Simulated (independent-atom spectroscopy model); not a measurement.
Calculated for a thin film: kinematic factor at the mean atomic weight, Rutherford cross section in the laboratory frame with L'Ecuyer screening, area = atoms × cross section. Energy loss, isotope splitting and nuclear resonances are left out, resolution is ideal, and atoms about as light as the ion give no peak. Conditions: 2 MeV ⁴He ions, scattering angle 120°.

Task: Which composition gives this spectrum?

| energy (keV) | relative intensity |
| --- | --- |
| 1214 | 8.1 |
| 1837 | 100.0 |

In this model the signal per atom, relative to the largest, is 0.0405 for the peak at 1214, 1.00 for the peak at 1837.

A. Pr₃Mg
B. Pr₅Mg
C. PrMg₂
D. Pr₂Mg

Result: C. Assignments: 1214 Mg, 1837 Pr. Intensity over signal per atom gives Mg 8.1/0.0405 ≈ 200, Pr 100.0/1.00 ≈ 100, in the ratio 2 : 1.
